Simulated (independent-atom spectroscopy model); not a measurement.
# X-ray reflectivity of WS₂ / IrO₂ / Al / Si

Simulated: specular X-ray reflectivity by Parratt recursion with Névot-Croce roughness and Henke factors; no beam divergence or background; θ is the grazing angle of incidence, not 2θ. Photon energy 17479.3 eV; layers from the top.

| layer | density (g/cm³) | thickness (nm) | roughness of its top (nm) |
| --- | --- | --- | --- |
| WS₂ | 7.43 | 4.95 | 0.95 |
| IrO₂ | 10.91 | 1.7 | 0.57 |
| Al | 2.39 | 37.3 | 0.57 |
| Si | 2.33 | substrate | 0.32 |

```csv
θ (°),log₁₀ R
0.06,-0.02
0.07,-0.03
0.08,-0.04
0.09,-0.04
0.1,-0.06
0.11,-0.11
0.12,-0.16
0.13,-0.20
0.14,-0.25
0.15,-0.30
0.16,-0.37
0.17,-0.43
0.18,-0.51
0.19,-0.59
0.2,-0.69
0.21,-0.79
0.22,-0.90
0.23,-1.03
0.24,-1.16
0.25,-1.31
0.26,-1.46
0.27,-1.64
0.28,-1.84
0.29,-2.06
0.3,-2.31
0.31,-2.59
0.32,-2.90
0.33,-3.15
0.34,-3.20
0.35,-3.06
0.36,-2.90
0.37,-2.76
0.38,-2.67
0.39,-2.60
0.4,-2.56
0.41,-2.53
0.42,-2.52
0.43,-2.52
0.44,-2.53
0.45,-2.56
0.46,-2.59
0.47,-2.63
0.48,-2.67
0.49,-2.73
0.5,-2.79
0.51,-2.86
0.52,-2.93
0.53,-3.01
0.54,-3.09
0.55,-3.18
0.56,-3.28
0.57,-3.37
0.58,-3.46
0.59,-3.56
0.6,-3.65
0.61,-3.73
0.62,-3.80
0.63,-3.85
0.64,-3.90
0.65,-3.93
```

The reflectivity stays below one half from 0.15° on. Away from its ends the grid shows 1 minimum deeper than 0.02 in log₁₀ R, and log₁₀ R is -3.9 at 0.65°.
